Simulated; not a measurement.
CuI (wurtzite, P6_3mc), plane-wave PAW PBEsol, all energies at zero smearing, with the estimated change up to a 700 eV cutoff added, with one set of potentials and settings (totals compare only within such a set). Cell of 4 atoms (2 Cu, 2 I): -28042.582 eV.

```
element             reference phase  E (eV/atom)
-------  --------------------------  -----------
Cu       Fm-3m, 1 atoms in the cell   -6588.7768
I         Cmce, 4 atoms in the cell   -7432.2899
```

Formation energy per atom, worked out: (-28042.582 − 2×(-6588.7768) − 2×(-7432.2899))/4 = -0.112 eV/atom (-11 kJ per mol of atoms), at 0 K, without zero-point energy or fitted corrections.

The workflow started from a Materials Project entry (that database holds measured and hypothetical structures alike); the Crystallography Open Database files this formula in space group No. 186, but the cells were not matched. It is not the phase usual at ambient conditions (space group No. 216). Symmetry was held in the PBEsol relaxation; whether a distortion lowers the energy is not shown. The run is not spin-polarised. The references are the lowest solids computed at this level, not always the standard phases. Scalar-relativistic: spin–orbit coupling is off unless named, which matters more the heavier the elements.

Potentials: the later of the program's two PAW sets.
